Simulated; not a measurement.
The cell whose phonons are given is a generated cell of Si2W: the first start was made by placing the elements on the sites of a structure type, and the end was not matched to a known phase here, so it may be hypothetical. Known forms of Si2W include space group No. 139.

Phonons of a relaxed structure of Si2W by density-functional perturbation theory (low response-accuracy setting, no LO–TO term) at Γ and zone-boundary points with q components 0 or ½ of the primitive reciprocal vectors. The numbers are results of PBEsol (plane waves to 420 eV, PAW, scalar-relativistic), not measurements. Γ-centred k-mesh 12×12×12, Fermi–Dirac smearing 0.05 eV. The values are rounded to 5 cm⁻¹; in metals and narrow-gap cells they move by 10 % and more with mesh and smearing.

```
Si2W
1.0
   -2.98088     2.98088     2.56445
    2.98088    -2.98088     2.56445
    2.98088     2.98088    -2.56445
Si W
4 2
Direct
  0.64091   0.14091   0.78182
  0.85909   0.64091   0.50000
  0.14091   0.35909   0.50000
  0.35909   0.85909   0.21818
  0.25000   0.25000   0.00000
  0.75000   0.75000   0.00000
```

Space group I4/mcm (No. 140), AFLOW prototype A2B_tI12_140_h_a (C16, as in Al2Cu).

```tsv
q	wavenumbers (cm⁻¹; i marks imaginary)
Γ	0 (×3), 85 (×2), 205, 210, 220 (×2), 225 (×2), 240, 340 (×2), 355, 390, 420, 425
N (½, 0, 0)	120 (×2), 125 (×2), 185 (×2), 195 (×2), 220 (×2), 240 (×2), 355 (×2), 370 (×2), 425 (×2)
X (½, ½, 0)	80i, 85, 110, 165, 180 (×2), 200, 205 (×2), 235 (×2), 250, 325, 360, 365, 370, 405, 435
M (½, ½, ½)	110, 130 (×2), 165 (×2), 185 (×2), 190, 220, 225 (×2), 260, 345, 360 (×2), 385, 395, 445
```

**Question.** What do these wavenumbers say about the structure?

**Answer.** It is dynamically unstable: imaginary modes at X (½, ½, 0) (80i cm⁻¹).

**Question.** The atoms are displaced along the most unstable mode at X (½, ½, 0) (largest move 0.15 Å) and cell and atoms are relaxed. What results?

**Answer.** The pattern moves Si by 1.00, W by 0.33 (largest amplitude of each element, relative to the largest of all) and lowers the symmetry to Cmcm (No. 63) in a cell of 12 atoms. On relaxation it ends in Cmcm (No. 63), which lies slightly lower in energy than the parent (−3833.609 against −3833.601 eV per atom); volume -0.9 %.

Si2W is taken in the orthorhombic space group Cmcm (No. 63), Pearson symbol oS24. Conventional cell: a = 8.1779 Å, b = 5.2505 Å, c = 8.4125 Å, α = β = γ = 90.00°. Si1 on 8g is coordinated by 1 Si at 2.385 Å and 4 W at 2.610–2.645 Å. Si2 on 8f is surrounded by 1 Si at 2.378 Å and 4 W at 2.574–2.654 Å. W on 8e is coordinated by 8 Si at 2.574–2.654 Å and 2 W at 2.638 Å. (Neighbours: up to the widest gap in distance over summed covalent radii, below 1.35, at either atom; cation-cation and far metal-metal contacts left out.)
(The calculation used a cell of 12 atoms; values per cell refer to that cell.)

No spin polarisation in the result.
